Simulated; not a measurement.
Ti$_{3}$C$_{2}$Cl$_{2}$:
```yaml
crystal:
  lattice:
    - [3.18944, 0.00000, 0.00000]
    - [-1.59472, 2.76214, 0.00000]
    - [0.00000, 0.00000, 42.00000]
  atoms:
    - { symbol: Cl, position: [0.00000, 0.00000, 0.40480] }
    - { symbol: Ti, position: [0.33333, 0.66667, 0.44545] }
    - { symbol: C, position: [0.66667, 0.33333, 0.46989] }
    - { symbol: Ti, position: [0.00000, 0.00000, 0.50000] }
    - { symbol: C, position: [0.33333, 0.66667, 0.53011] }
    - { symbol: Ti, position: [0.66667, 0.33333, 0.55455] }
    - { symbol: Cl, position: [0.00000, 0.00000, 0.59520] }
```
The layer is periodic in x and y and isolated along z.

Relaxed with PBE.

Q: All from plane-wave PAW PBE, unless another level is named. Give the electronic character.

A: metallic.

Q: Predict the work function.

A: 4.52 eV.

Space group P-3m1 (M3X2T2 MXene-type). The layer was typed in or built on a layer type; whether it exists free-standing was not checked. The cell was relaxed with PBE under the symmetry of its start; whether a distortion lowers the energy is not shown. The run is not spin-polarised. Without spin polarisation and U, an open-shell compound can come out a false metal.

Potentials: the later of the program's two PAW sets.
